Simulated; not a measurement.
## Li8La7Ge10: field gradients at two levels of theory

Cell: a measured structure from the Crystallography Open Database (COD), ions relaxed with PBE at fixed cell.

Space group Cmmm (No. 65); a = 6.9752, b = 34.0290, c = 4.5172 Å.

```
site  Wyckoff  site symmetry       x       y       z
 Li1       8q            ..m  0.1895  0.0747  0.5000
 Li5       8p            ..m  0.3134  0.1437  0.0000
 La9       4j            m2m  0.5000  0.6601  0.5000
La11       4j            m2m  0.5000  0.7788  0.5000
La13       4i            m2m  0.5000  0.9419  0.0000
La15       2a            mmm  0.0000  0.0000  0.0000
Ge16       8p            ..m  0.6812  0.7157  0.0000
Ge20       4j            m2m  0.5000  0.8733  0.5000
Ge22       4i            m2m  0.5000  0.5940  0.0000
Ge24       4h            2mm  0.3171  0.0000  0.5000
```

One atom of each set is listed; the run and its k-mesh use a cell of 25 atoms with edges of 17.37, 17.37, 4.52 Å.

First run. The numbers come from a DFT calculation (PBE, plane waves and PAW, scalar-relativistic, 420 eV cutoff, Γ-centred 5×5×7 k-points, Fermi–Dirac smearing 0.05 eV).

```tsv
site	V_zz (10²¹ V/m²)	η
Li1	0.045	0.10
Li5	-0.056	0.58
La9	7.49	0.31
La11	5.33	0.43
La13	8.67	0.04
La15	7.46	0.27
Ge16	-8.05	0.70
Ge20	7.46	0.27
Ge22	7.87	0.07
Ge24	8.25	0.23
```

Second run. The same atoms and settings, except that the functional is r2SCAN and the cutoff is 500 eV.

Task: Given the first result, estimate the second.

Result: 

| site | V_zz | η | change of V_zz |
| --- | --- | --- | --- |
| Li1 | 0.047 | 0.31 | 0.00 |
| Li5 | -0.065 | 0.64 | -0.01 |
| La9 | 7.75 | 0.24 | +0.26 |
| La11 | 4.93 | 0.46 | -0.40 |
| La13 | 8.97 | 0.08 | +0.30 |
| La15 | 7.65 | 0.18 | +0.19 |
| Ge16 | -9.25 | 0.75 | -1.20 |
| Ge20 | 7.71 | 0.26 | +0.25 |
| Ge22 | 7.96 | 0.09 | +0.09 |
| Ge24 | 9.79 | 0.14 | +1.54 |

The largest change of V_zz is on Ge24, from 8.25 to 9.79. In per cent, |V_zz| changes by -7 to +4 on La, +1 to +19 on Ge (all sites that start above 2).

The run finds no gap above 0.1 eV (a metal, or nearly one), so the gradients can move by 10 % or more with the k-mesh. Without spin–orbit coupling (the program notes it for La) the gradients can shift by some per cent, and by up to a factor of two, as the program warns. With these PAW files V_zz is typically within 2 to 3 % of all-electron values, but misses above 10 % occur on Li.

Timing: of two timed runs behind this (inputs of 25 atoms), the shorter took 6.7 min of wall time and the longer 6.8 min, on 2 threads of Arm Neoverse V2. Launch command: `dft run input.yaml --threads 2 --pin off --max-ram 5120MiB --backend cpu --events-out ev --progress --plain --runs-dir out`. The hosts were shared, and the program was a development build.
